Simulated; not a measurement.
Input and command of a calculation (plane waves; scalar-relativistic PAW potentials unless the input names others):

```yaml
crystal:
  lattice:
    - [0.0, 6.4330094222, -6.4330094222]
    - [6.4330094222, 6.4330094222, 0.0]
    - [6.4330094222, 0.0, -6.4330094222]
  atoms:
    - { symbol: Cs, position: [0.0, 0.5, 0.5] }
    - { symbol: Cs, position: [0.5, 0.0, 0.5] }
    - { symbol: Cs, position: [0.5, 0.5, 0.5] }
    - { symbol: Cs, position: [0.0, 0.0, 1.0] }
    - { symbol: Cs, position: [0.0, 0.5, 1.0] }
    - { symbol: Cs, position: [0.5, 0.0, 1.0] }
    - { symbol: Cs, position: [0.5, 0.5, 1.0] }
    - { symbol: H, position: [0.2638847251, 0.7361152749, 0.2361152749] }
    - { symbol: H, position: [0.2638847251, 0.2638847251, 0.2361152749] }
    - { symbol: H, position: [0.75, 0.75, 0.25] }
    - { symbol: H, position: [0.7361152749, 0.2638847251, 0.2361152749] }
    - { symbol: H, position: [0.2638847251, 0.7361152749, 0.7638847251] }
    - { symbol: H, position: [0.25, 0.25, 0.75] }
    - { symbol: H, position: [0.7361152749, 0.7361152749, 0.7638847251] }
    - { symbol: H, position: [0.7361152749, 0.2638847251, 0.7638847251] }
total_charge: -1
basis:
  ecutwfc: 420
kpoints:
  mp_grid: { grid: [4, 4, 4] }
hamiltonian:
  xc: pbe
scf:
  max_iter: 80
output:
  forces: true
  eigenvalues: true
  stress: true
```

```bash
dft run input.yaml --threads 4 --pin off --max-ram 9216MiB --backend cpu --events-out ev --progress --plain --runs-dir out
```

Task: Will this input run?

Result: The program refuses it, because of no occupation method (scf.occupations: {"method": "gaussian", "width": 0.05} → not typed). With the sound run's settings it is accepted.

Abridged log:
```
Error: YAML parse error: `scf.occupations.method` is required: fixed only where the cell keeps a band gap throughout the run, explicit beside scf.occupations.values (under evaluate: without them), else a smearing such as fermi_dirac (scf.occupations.width is optional; its entry in the input reference gives the default)
```